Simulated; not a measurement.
The relaxed structure here is a generated cell of AlFe: the first start was made by placing the elements on the sites of a structure type, and the end was not matched to a known phase here, so it may be hypothetical. Known forms of AlFe include space group No. 221.

A relaxed structure of AlFe. Space group P4/nmm (No. 129), AFLOW prototype AB_tP4_129_c_c (B11, as in TiCu). The numbers are results of PBE (plane waves to 420 eV, PAW, scalar-relativistic), not measurements.

```cif
data_Al2Fe2
_chemical_formula_sum 'Al2 Fe2'
_space_group_name_H-M_alt 'P 1'
_space_group_IT_number 1
_cell_length_a 3.00767
_cell_length_b 3.00767
_cell_length_c 5.69356
_cell_angle_alpha 90.000
_cell_angle_beta 90.000
_cell_angle_gamma 90.000
loop_
_space_group_symop_operation_xyz
  'x, y, z'
loop_
_atom_site_label
_atom_site_type_symbol
_atom_site_fract_x
_atom_site_fract_y
_atom_site_fract_z
_atom_site_occupancy
Al1 Al 0.50000 0.00000 0.65449 1
Al2 Al 0.00000 0.50000 0.34551 1
Fe1 Fe 0.50000 0.00000 0.11570 1
Fe2 Fe 0.00000 0.50000 0.88430 1
```

```yaml
volume_per_atom: 12.88 Å³
band_gap: no gap (metallic)
Density of states at the Fermi level: about 0.52 states/eV/atom (0.05 eV Fermi–Dirac broadening, 15×15×8 k-mesh)
magnetic_moment: net 0.90 μB/atom, ferromagnetic
shortest_distances: Al–Fe 2.50 Å; Fe–Fe 2.50 Å; Al–Al 2.76 Å
k-mesh: 15×15×8
```

Spin state reached: ferromagnetic (net 0.90 μB/atom), from parallel starting moments; other spin orders were not run from this start.

The run could not lose the symmetry of its start; a randomly shaken copy of 8 atoms returns to this structure.
